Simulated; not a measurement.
Consider the following.

Mg3TiNO3:
```xyz
8
Lattice="2.9840 0.0000 0.0000 0.0000 2.9840 0.0000 0.0000 0.0000 8.6898" Properties=species:S:1:pos:R:3 pbc="T T T"
Ti     0.0000     0.0000     0.0000
N      1.4920     1.4920     0.0000
Mg     1.4920     1.4920     2.1908
O      0.0000     0.0000     2.2141
Mg     0.0000     0.0000     4.3449
O      1.4920     1.4920     4.3449
Mg     1.4920     1.4920     6.4991
O      0.0000     0.0000     6.4757
```

This is the PBE-relaxed structure.

Q: All from PBE (plane waves, PAW), unless another level is named. Give the electronic character.

A: metallic (no gap).

Q: What about the density of states at the Fermi level?

A: 0.18 states/eV per atom (mean over ±0.08 eV).

Q: And the formation energy from the elements (no fitted shifts)?

A: -2.32 eV/atom.

Space group P4/mmm. The start of the workflow was typed in or built on a structure type; neither database checked (COD, Materials Project) lists it. Whether it is the stable phase at ambient conditions was not checked. The cell was relaxed with PBE under the symmetry of its start; whether a distortion lowers the energy is not shown. The workflow began spin-polarised and lost its moments. The cell computed holds one magnetic atom, so no antiferromagnetic order was within reach. The compound may be a true metal, but semilocal functionals without U, or a wrong spin order, can also close a gap. The references are the lowest solids computed at this level, not always the standard phases (solids in place of the gases).

Potentials: the earlier of the program's two PAW sets.
